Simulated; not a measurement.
PbI$_{2}$:
```yaml
crystal:
  lattice:
    - [2.29695, 1.32615, 14.28373]
    - [-2.29695, 1.32615, 14.28373]
    - [0.00000, -2.65229, 14.28373]
  atoms:
    - { symbol: Pb, position: [0.00000, 0.00000, 0.00000] }
    - { symbol: Pb, position: [0.50000, 0.50000, 0.50000] }
    - { symbol: I, position: [0.87698, 0.87698, 0.87698] }
    - { symbol: I, position: [0.12302, 0.12302, 0.12302] }
    - { symbol: I, position: [0.71031, 0.71031, 0.71031] }
    - { symbol: I, position: [0.28969, 0.28969, 0.28969] }
```

Relaxed with r²SCAN+D4.

### Question
Give the Bader charges and basin volumes of the independent atoms, DFT-r²SCAN+D4 with PAW potentials.

### Answer


| atom | Bader charge (e) | Bader volume (Å³) |
|---|---|---|
| Pb1 | +1.01 | 26.9 |
| Pb2 | +1.01 | 27.0 |
| I3 | -0.50 | 50.9 |
| I5 | -0.50 | 50.9 |

Space group R-3m. The workflow started from a Materials Project entry (that database holds measured and hypothetical structures alike); the Crystallography Open Database files this formula in space group No. 166, but the cells were not matched. It is not the phase usual at ambient conditions (space group No. 164). Symmetry was held in the r²SCAN+D4 relaxation; its stability against distortions is not shown here. Spin–orbit coupling is left out wherever it is not named.

Potentials: the later of the program's two PAW sets.
